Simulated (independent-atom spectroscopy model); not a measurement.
## Simulated characterisation of BaNaPrWO₆

Density 6.033 g/cm³ (from a DFT-relaxed cell); formula mass 581 g/mol; mass fractions Ba 23.6 %, Na 4.0 %, Pr 24.2 %, W 31.6 %, O 16.5 %.

**Photoelectron survey.** Simulated without chemical shifts from Dirac-Slater cross sections, dipole angular factors and TPP-2M paths; analyser transmission is flat. The TPP-2M gap parameter is set to 0, which shortens the paths if the solid is an insulator. At this photon energy non-dipole terms are ignored and TPP-2M is extrapolated. Listed are full shells bound by more than 14 eV, with kinetic energy above 150 eV and area above 1 % of the strongest (a doublet is listed only if both partners pass the cuts on binding and kinetic energy, and then whole if its stronger partner passes 1 %); Auger lines and the 2s levels of N, O and F are left out, and shallow levels are bands in real solids.

Conditions: photon energy 9251.7 eV, 54.7° between source and analyser.

```
binding energy (eV)  assignment  relative intensity
               22.3       Pr 5p                 1.8
               36.8     W 5p3/2                 2.8
               37.4       Pr 5s                 1.0
               45.3     W 5p1/2                 1.8
               75.6        W 5s                 2.0
               89.9    Ba 4d5/2                 1.7
               92.6    Ba 4d3/2                 1.2
              115.1       Pr 4d                 4.3
              178.6    Ba 4p3/2                 6.1
              192.0    Ba 4p1/2                 3.6
              217.6    Pr 4p3/2                 7.7
              236.3    Pr 4p1/2                 4.6
              243.5     W 4d5/2                10.2
              253.5       Ba 4s                 4.8
              255.9     W 4d3/2                 7.8
              304.5       Pr 4s                 5.6
              423.6     W 4p3/2                18.5
              490.4     W 4p1/2                11.0
              532.0        O 1s                10.0
              594.1        W 4s                10.3
              780.5    Ba 3d5/2                 8.6
              795.7    Ba 3d3/2                 6.3
              928.8    Pr 3d5/2                12.0
              948.3    Pr 3d3/2                 8.8
             1063.0    Ba 3p3/2                27.3
             1070.8       Na 1s                 6.1
             1137.0    Ba 3p1/2                15.9
             1242.0    Pr 3p3/2                33.2
             1293.0       Ba 3s                18.6
             1337.0    Pr 3p1/2                19.3
             1511.0       Pr 3s                21.0
             1809.0     W 3d5/2                44.3
             1872.0     W 3d3/2                33.4
             2281.0     W 3p3/2                68.0
             2575.0     W 3p1/2                38.3
             2820.0        W 3s                30.7
             5247.0    Ba 2p3/2                94.7
             5624.0    Ba 2p1/2                51.9
             5964.0    Pr 2p3/2               100.0
             5989.0       Ba 2s                40.7
             6440.0    Pr 2p1/2                52.5
             6835.0       Pr 2s                35.3
```

**X-ray optical constants.** Calculated from Henke scattering factors for independent atoms, n = 1 − δ + iβ; rough below about 100 eV and near edges. The attenuation length counts photoabsorption alone, and no critical angle is given where β exceeds 0.3 δ.

```csv
hν (eV),δ,β,attenuation length (μm),critical angle (°)
61.2,7.710e-02,5.459e-02,0.0295,–
183.3,1.571e-02,4.742e-03,0.114,–
277,6.314e-03,2.342e-03,0.152,–
437,2.756e-03,1.060e-03,0.213,–
1740,2.748e-04,8.121e-05,0.698,1.34
9770,1.081e-05,8.499e-07,11.9,0.266
```

The total electron density is 1.55 per Å³.
